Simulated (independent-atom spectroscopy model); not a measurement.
# X-ray reflectivity of Al / AlN / NbN / MgO

Calculated: specular X-ray reflectivity by Parratt recursion with Névot-Croce roughness and Henke factors; no beam divergence or background; θ is the grazing angle of incidence, not 2θ. Photon energy 17479.3 eV; layers from the top.

```
layer  density (g/cm³)  thickness (nm)  roughness of its top (nm)
   Al             2.35            4.75                       0.42
  AlN             2.87            6.32                       0.23
  NbN             7.51            23.1                       0.78
  MgO             3.58       substrate                       0.66
```

```tsv
θ (°)	log₁₀ R
0.06	0.00
0.07	0.00
0.08	0.00
0.09	0.00
0.1	-0.01
0.11	-0.01
0.12	-0.01
0.13	-0.01
0.14	-0.02
0.15	-0.04
0.16	-0.08
0.17	-0.19
0.18	-0.52
0.19	-1.72
0.2	-1.25
0.21	-1.00
0.22	-1.14
0.23	-1.62
0.24	-2.68
0.25	-2.27
0.26	-1.94
0.27	-1.97
0.28	-2.17
0.29	-2.42
0.3	-2.66
0.31	-3.08
0.32	-4.56
0.33	-3.08
0.34	-2.53
0.35	-2.33
0.36	-2.35
0.37	-2.55
0.38	-2.99
0.39	-3.36
0.4	-3.03
0.41	-2.80
0.42	-2.80
0.43	-3.01
0.44	-3.48
0.45	-4.62
0.46	-4.33
0.47	-3.91
0.48	-4.04
0.49	-4.75
0.5	-4.32
0.51	-3.71
0.52	-3.48
0.53	-3.48
0.54	-3.69
0.55	-4.14
0.56	-4.40
0.57	-3.98
0.58	-3.74
0.59	-3.73
0.6	-3.90
0.61	-4.33
0.62	-5.32
0.63	-5.60
0.64	-4.91
0.65	-4.93
```

The reflectivity stays below one half from 0.18° on. Away from its ends the grid shows 8 minima deeper than 0.02 in log₁₀ R, and log₁₀ R is -4.9 at 0.65°.
